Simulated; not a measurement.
**Energy ranking of SiHgRh structures**

Method: DFT PBE, scalar-relativistic, plane waves, PAW. All cells share a 420 eV cutoff and Γ-centred k meshes spaced at most about 0.3 Å⁻¹ (about 0.25 or finer for metals, 2π included). No spin polarisation.

Formation energies are uncorrected and refer to the elements' standard structures at the same level. The references include crystalline Hg.

All energies are static (0 K, no zero-point motion). Only the structures computed here compete, so a lower one can exist. These runs have no spin–orbit coupling, which can matter for Hg.

Invented guesses were relaxed alike, and ends that match in structure were merged. ΔE counts from the first row. Coordination counts Si atoms around Hg and Rh (those within 1.25 times the shortest such distance or 1.15 times the sum of covalent radii; a plus sign parts nearer from farther groups; the shortest distance is added where it is long for a bond; a slash parts the counts of unlike sites). The ends were matched against large subsets of the Crystallography Open Database and the Materials Project, so a missing match doesn't prove that a structure is unreported.

```tsv
#	reached from	type and space group	atoms	Å³/atom	coordination	ΔE (meV/atom)	gap on mesh (eV)	in databases
1	random cell	P4/nmm (No. 129)	6	17.9	Hg 4 from 3.3 Å, Rh 5	0	0.00	no match
2	a relaxed cell, shaken at random and relaxed again	Cm (No. 8)	6	17.6	Hg 3+1/6 from 2.9 Å, Rh 3	94	0.00	no match
3	EuAlSi type (P-6m2)	P-6m2 (No. 187)	3	17.2	Hg 6 from 3.0 Å, Rh 3	133	0.00	no match
4	CeNiAs type (P-6m2)	P-6m2 (No. 187)	3	16.5	Hg 3, Rh 6	538	0.00	no match
```

The lowest: Space group P4/nmm (No. 129), tetragonal, a = 3.357 Å, c = 9.517 Å. Around Si lie 5 Rh at 2.44–2.45 Å and 4 Hg at 3.27 Å; Hg has 1 Rh at 2.82 Å, 4 Hg at 3.10 Å, 4 Si at 3.27 Å and 4 Hg at 3.36 Å; Rh is surrounded by 5 Si at 2.44–2.45 Å, 1 Hg at 2.82 Å and 4 Rh at 3.03 Å. Its energy over the elements is −0.21 eV/atom. Whether it is stable depends on the other phases of the system, which aren't compared here. An observed structure of this formula, if there is one, may be missing.

```cif
data_structure
_symmetry_space_group_name_H-M 'P4/nmm:1'
_symmetry_Int_Tables_number 129
_cell_length_a 3.3570
_cell_length_b 3.3570
_cell_length_c 9.5174
_cell_angle_alpha 90.000
_cell_angle_beta 90.000
_cell_angle_gamma 90.000
_cell_volume 107.26
loop_
_atom_site_label
_atom_site_type_symbol
_atom_site_symmetry_multiplicity
_atom_site_Wyckoff_symbol
_atom_site_fract_x
_atom_site_fract_y
_atom_site_fract_z
_atom_site_occupancy
Si1 Si 2 c 0.00000 0.50000 0.15868 1
Hg1 Hg 2 c 0.00000 0.50000 0.60468 1
Rh1 Rh 2 c 0.00000 0.50000 0.90089 1
```

The second: Space group Cm (No. 8), monoclinic, a = 13.595 Å, b = 3.516 Å, c = 4.584 Å, β = 105.2°. Si on its first site is surrounded by 3 Rh at 2.35–2.41 Å and 4 Hg at 2.84–2.98 Å; around Si on its second site lie 3 Rh at 2.35–2.37 Å, 5 Hg at 2.92–2.99 Å, 1 Si at 3.06 Å and 1 Hg at 3.43 Å; Hg on its first site is surrounded by 3 Rh at 2.79 Å, 6 Si at 2.92–2.98 Å, 2 Hg at 3.26 Å, 1 Rh at 3.37 Å and 2 Hg at 3.52 Å; Rh on its first site is surrounded by 3 Si at 2.35–2.37 Å and 4 Hg at 2.79–2.88 Å; 2 more sites not described. Counting Si atoms around Hg and Rh, the first has Hg 4 from 3.3 Å, Rh 5 and the second has Hg 3+1/6 from 2.9 Å, Rh 3. Shaken at random and relaxed again, row 3 came back. Shaken at random and relaxed again, row 4 falls into row 2, 0.44 eV/atom lower, so it is a saddle point or a shallow minimum. Cells without such a test can be saddle points.

```
CELL_PARAMETERS angstrom
6.79725 -1.75782 0.00000
6.79725 1.75782 0.00000
-1.20432 0.00000 4.42346
ATOMIC_POSITIONS crystal
Si 0.93803 0.93803 0.63778
Si 0.72953 0.72953 0.77430
Hg 0.26755 0.26755 0.30786
Hg 0.55925 0.55925 0.07516
Rh 0.89434 0.89434 0.10198
Rh 0.11205 0.11205 0.60293
```

Some structure types and database cells were kept out of the candidates from the start, so a known form may be missing.
